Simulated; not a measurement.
# Be in Fd-3m

```cif
data_Be8
_chemical_formula_sum 'Be8'
_space_group_name_H-M_alt 'Fd-3m :1'
_space_group_IT_number 227
_space_group_name_Hall 'F 4d 2 3 -1d'
_cell_length_a 4.89893
_cell_length_b 4.89893
_cell_length_c 4.89893
_cell_angle_alpha 90.000
_cell_angle_beta 90.000
_cell_angle_gamma 90.000
loop_
_atom_site_label
_atom_site_type_symbol
_atom_site_symmetry_multiplicity
_atom_site_Wyckoff_symbol
_atom_site_fract_x
_atom_site_fract_y
_atom_site_fract_z
_atom_site_occupancy
Be1 Be 8 a 0.00000 0.00000 0.00000 1
```

Q: Do the factor-group analysis of the Γ-point phonons.

A: Point group m-3m, 2 atoms in the primitive cell, 6 modes. Γ = T2g + T1u. Acoustic: T1u. IR active: none. Raman active: T2g. Silent: none. (Labels as in phonopy's character tables, standard setting.)

Q: State what symmetry allows for the dielectric, piezoelectric and elastic tensors.

A: 
| Property | Value |
|---|---|
| Point group | m-3m |
| Centre of inversion | yes |
| Chiral (Sohncke) group | no |
| Spontaneous polarisation | forbidden |
| Dielectric tensor | 1 independent; non-zero ε11, ε22, ε33 |
| Piezoelectric tensor | all zero |
| Elastic tensor | 3 independent; non-zero C11, C12, C13, C22, C23, C33, C44, C55, C66 |

(Cartesian frame: a along x, b in the xy plane; Voigt indices.)

Relaxed structure: PBE, not spin-polarised, no dispersion term. The cell is a decorated prototype, which may or may not be a known phase. By spglib and pymatgen, symprec 0.01 Å.
